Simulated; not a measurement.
Consider the following.

SiGe:
```cif
data_Ge2Si2
_chemical_formula_sum 'Ge2 Si2'
_space_group_name_H-M_alt 'P 1'
_space_group_IT_number 1
_cell_length_a 3.66539
_cell_length_b 3.66539
_cell_length_c 6.18888
_cell_angle_alpha 90.000
_cell_angle_beta 90.000
_cell_angle_gamma 120.000
loop_
_space_group_symop_operation_xyz
  'x, y, z'
loop_
_atom_site_label
_atom_site_type_symbol
_atom_site_fract_x
_atom_site_fract_y
_atom_site_fract_z
_atom_site_occupancy
Ge1 Ge 0.00000 0.00000 0.00000 1
Ge2 Ge 0.00000 0.00000 0.50000 1
Si1 Si 0.33333 0.66667 0.25000 1
Si2 Si 0.66667 0.33333 0.75000 1
```

This is the r²SCAN-relaxed structure.

All from the unnamed program at the r²SCAN level (PAW), unless another level is named. Estimate the electronic character.

metallic (no gap).

And the formation energy from the elements (no fitted shifts)?

0.52 eV/atom.

Give the gap with spin–orbit coupling.

none (metallic).

Space group P6_3/mmc (NiAs type). The cell is a constructed one: a structure type filled with these elements; neither database checked (COD, Materials Project) lists it. Whether it is the stable phase at ambient conditions was not checked. The cell was relaxed with r²SCAN under the symmetry of its start; its stability against distortions is not shown here. The references are the lowest solids computed at this level, not always the standard phases. Scalar-relativistic: spin–orbit coupling is off unless named, which matters more the heavier the elements.

Potentials: the earlier of the program's two PAW sets. The files were generated under PBE; for other functionals the program regenerates the frozen cores, and for LDA and PBEsol the local potential too.
